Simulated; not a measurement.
## GaB₃Sb₄ and its competing phases

The calculation used DFT PBE, scalar-relativistic, plane waves, PAW. All cells share a 420 eV cutoff and Γ-centred k meshes spaced at most about 0.3 Å⁻¹ (about 0.25 or finer for metals, 2π included). No spin polarisation.

The zero of energy is the elements' standard structures at the same level; no fitted shifts are applied.

All energies are static (0 K, no zero-point motion). Spin–orbit coupling, which can matter for Sb, is left out.

The competitors are the elements and 3 reference phases of this chemical system (from databases or known types: Ga3Sb, GaSb, GaSb3), relaxed at the same level; other known phases may be missing.

The candidate was reached from: Ga and B ordered on zinc blende sites.

```xyz
8
Lattice="5.5148 0.0000 0.0000 0.0000 5.5148 0.0000 0.0000 0.0000 5.5148" Properties=species:S:1:pos:R:3 pbc="T T T"
Ga    2.7574    2.7574    2.7574
B     0.0000    0.0000    2.7574
B     0.0000    2.7574    0.0000
B     2.7574    0.0000    0.0000
Sb    1.2961    1.2961    1.2961
Sb    1.2961    4.2186    4.2186
Sb    4.2186    1.2961    4.2186
Sb    4.2186    4.2186    1.2961
```

Q: Where does it stand against these competitors?

A: Not stable. Its formation energy is 0.375 eV/atom. The lowest competing mixture at this composition is this:

```
phase      space group   source  share of atoms  ΔE_f (eV/atom)
    B                -  element          0.3750           0.000
   Sb                -  element          0.3750         -0.0015
 GaSb  F-43m (No. 216)      COD          0.2500          -0.166
```

The lowest database cell of Sb (-0.0015) lies slightly below the reference, hence the non-zero entry.

The mixture lies at -0.042 eV/atom, and the candidate lies 0.42 eV/atom above it. The candidate matches no cell in the subsets of the Crystallography Open Database and the Materials Project at hand. A phase this far over the hull is unlikely to be made.
